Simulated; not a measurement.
BiB:
```yaml
crystal:
  lattice:
    - [3.84065, 0.00000, 0.00000]
    - [-1.92032, 3.32610, 0.00000]
    - [0.00000, 0.00000, 6.32245]
  atoms:
    - { symbol: B, position: [0.66667, 0.33333, 0.00001] }
    - { symbol: B, position: [0.33333, 0.66667, 0.50001] }
    - { symbol: Bi, position: [0.66667, 0.33333, 0.62519] }
    - { symbol: Bi, position: [0.33333, 0.66667, 0.12519] }
```

Relaxed with HSE06. Special points in fractions of this cell's reciprocal vectors: Γ (0.000, 0.000, 0.000); M (0.500, 0.000, 0.000); K (0.333, 0.333, 0.000); A (0.000, 0.000, 0.500); L (0.500, 0.000, 0.500); H (0.333, 0.333, 0.500).

### Question
List the band energies nearest the valence-band maximum at these points for HSE06 (plane waves, PAW).

### Answer
In eV from the valence-band maximum; about four levels below and three above (degenerate sets whole), none deeper than 8.9 eV; points with the same levels are listed once.

```
k                        below                          above
-  ---------------------------  -----------------------------
Γ  -1.95 -1.95 -0.22 0.00 0.00            0.65 1.17 3.14 3.14
M      -5.76 -4.00 -3.51 -1.95                 1.06 2.39 3.82
K      -6.39 -4.38 -4.38 -4.11                 1.91 4.33 4.33
A      -1.16 -1.16 -1.16 -1.16  1.39 1.39 4.37 4.37 4.37 4.37
L      -3.17 -3.17 -3.14 -3.14            1.14 1.14 2.88 2.88
H      -5.47 -5.47 -2.63 -2.63            2.05 2.05 4.69 4.69
```

Space group P6_3mc (wurtzite). A made-up cell: these elements were put on the sites of a structure type; neither database checked (COD, Materials Project) lists it. Its standing as an ambient phase is unchecked. Symmetry was held in the HSE06 relaxation; its stability against distortions is not shown here. The hybrid was solved on a coarse mesh, the path and, where they were found, the r²SCAN edge points; its band edges are the extreme levels among these. Spin–orbit coupling is left out wherever it is not named.

Potentials: the later of the program's two PAW sets.
